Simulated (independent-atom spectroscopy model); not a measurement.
Calculated thin-foil intensities (RBEB ionisation, xraylib yields and rates) for an ideal detector. Only a fixed set of main lines is modelled (Kα, Kβ; from Sc Lℓ, Lη, Lα, Lβ1-4,6,15, Lγ1-3; from Gd Mα and Mβ, which are rough), and Siegbahn partners within 80 eV are merged at their weighted mean. Lines under 0.5 % are left out. Conditions: 200 keV beam, spectrum up to 20 keV.

Q: Which composition gives this spectrum?

```
energy (keV)  relative intensity
       0.677                40.4
       2.622               100.0
       2.816                 8.1
       3.188                 1.4
       3.604                37.0
       3.844                16.2
       3.915                 6.2
       4.101                 4.7
       4.349                 2.1
       4.600                 1.3
```

In this model the signal per atom, relative to the largest, is 0.546 for the peak at 0.677, 0.900 for the peak at 2.622, 1.00 for the peak at 3.604.

A. SbClF₈
B. SbCl₄F
C. SbCl₃F₂
D. Sb₂Cl₇F₃

A: C. Assignments: 0.677 F Kα1,2, 2.622 Cl Kα1,2, 2.816 Cl Kβ1,3, 3.188 Sb Lℓ, 3.604 Sb Lα1,2, 3.844 Sb Lβ1, 3.915 Sb Lβ3,4, 4.101 Sb Lβ2,15, 4.349 Sb Lγ1, 4.600 Sb Lγ2,3. Intensity over signal per atom gives F 40.4/0.546 ≈ 74, Cl 100.0/0.900 ≈ 110, Sb 37.0/1.00 ≈ 37, in the ratio 2 : 3 : 1.
